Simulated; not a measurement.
Here is the system:

LuIn3 (Cu3Au type, space group No. 221), a = b = c = 4.5613 Å, α = β = γ = 90.00°.

This is the r²SCAN-relaxed structure.

Question: All from DFT-r²SCAN with PAW potentials, unless another level is named. Give the density of states at the Fermi level.

Answer: 0.50 states/eV per atom (mean over ±0.08 eV).

Question: Give the formation energy from the elements (no fitted shifts).

Answer: -0.43 eV/atom.

Space group Pm-3m (Cu3Au type). The first step of the workflow began from a Materials Project structure, measured or hypothetical; the Crystallography Open Database files this formula in space group No. 221, but the cells were not matched. Its standing as an ambient phase is unchecked. Symmetry was held in the r²SCAN relaxation; whether a distortion lowers the energy is not shown. The references are the lowest solids computed at this level, not always the standard phases. Scalar-relativistic: spin–orbit coupling is off unless named, which matters more the heavier the elements.

Potentials: the later of the program's two PAW sets.
